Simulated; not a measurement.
BAs (zinc blende, F-43m) at seven volumes, plane-wave PAW HSE06, scaled uniformly. One row is withheld.

```
V (Å³/atom)  P (GPa)  gap on the k-mesh (eV)
-----------  -------  ----------------------
12.359         16.58                    1.74
12.766         10.20                    1.78
13.173          4.72                    1.81
13.581          0.00                    1.84
13.988             ?                       ?
14.396         -7.56                    1.90
14.803        -10.56                    1.93
```

Fit the shown pressures and predict the withheld one.

P = (3/2)B₀(x^(7/2) − x^(5/2))[1 + (3/4)(B′ − 4)(x − 1)] with x = (V₀/V)^(2/3). Least squares on the six rows gives V₀ = 13.581 Å³/atom, B₀ = 146 GPa, B′ = 4.00. At V = 13.988, x = 0.9805 and P = -4.06 GPa. The run itself gave -4.06 GPa.

Do the same for the gap.

A parabola in y = ln(V/V₀) gives E_g = 1.84 + (1.0)y + (0)y² eV; at y = 0.0295 that is 1.87 eV. The run gave 1.87 eV.

The HSE06 relaxation kept the symmetry of its start. Scalar-relativistic: spin–orbit coupling is off unless named, which matters more the heavier the elements.

Potentials: the later of the program's two PAW sets.
